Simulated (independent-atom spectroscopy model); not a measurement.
**Angle-resolved photoemission from 5.9 nm LiF on InP**

Calculated: angle-resolved photoelectron peak ratio of a uniform film on a substrate, with effective attenuation lengths from TPP-2M inelastic mean free paths (nominal band gaps) corrected for elastic scattering by the single-scattering albedo, Dirac-Hartree-Slater cross sections, magic-angle geometry in the dipole approximation. Angles are from the surface normal. Film LiF (2.54 g/cm³) on InP (4.81 g/cm³), photon energy 1486.7 eV, peaks F 1s (film) and In 3d5/2 (substrate).

Attenuation lengths: 2.98 nm for the film peak in the film, 3.73 nm for the substrate peak in the film and 1.98 nm in the substrate.

The ratio is R = R∞·[1 − exp(−d/(L_f cos θ))]/exp(−d/(L_s cos θ)), with L_f and L_s the first two lengths and R∞ = 1.511 the ratio of the bulk signals, which holds the third.

```csv
emission angle (°),film/substrate ratio
0,6.34
10,6.53
20,7.15
30,8.44
40,11.0
45,13.3
50,16.9
55,23.1
```
